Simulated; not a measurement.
Formation energies at 0 K from PBEsol in a plane-wave PAW code, against the elements in the same set-up, with no fitted corrections:

```csv
phase,ΔH_f (eV/atom)
"CoC, P2_13 (Co on 4a, C on 4a)",0.563
"CoC6, Amm2 (Pearson symbol oS14)",0.386
```

Question: Is Co2C, P-3m1 (C on 1a, Co on 2d) stable against these phases and the elements? Estimate its formation energy too.

Answer: Its ΔH_f is 0.210 eV/atom. The lowest competing mixture is 0.67 Co + 0.33 C (fractions of atoms) at 0.000 eV/atom, so it lies 210 meV/atom above it and would decompose. The full set behind this holds at least three quarters of the ordered compounds of these elements in the selection from the Crystallography Open Database that was checked; others could change the result.

Spin orders computed, not proven ground states: CoC6, Amm2 (Pearson symbol oS14) ferromagnetic. Constructed cells (a structure type filled with these elements, in neither database checked): Co2C, P-3m1 (C on 1a, Co on 2d). Typed or built starts, not in the databases checked: CoC, P2_13 (Co on 4a, C on 4a); CoC6, Amm2 (Pearson symbol oS14). Began spin-polarised and lost the moments: Co2C, P-3m1 (C on 1a, Co on 2d); CoC, P2_13 (Co on 4a, C on 4a). All cells were relaxed under the symmetry of their starts (and spin orders); stability against distortions was not tested throughout.

Potentials: the earlier of the program's two PAW sets. The files were generated under PBE; for other functionals the program regenerates the frozen cores, and for LDA and PBEsol the local potential too.

Formation energies count from the lowest solids of the elements computed at the same level, not from gases.
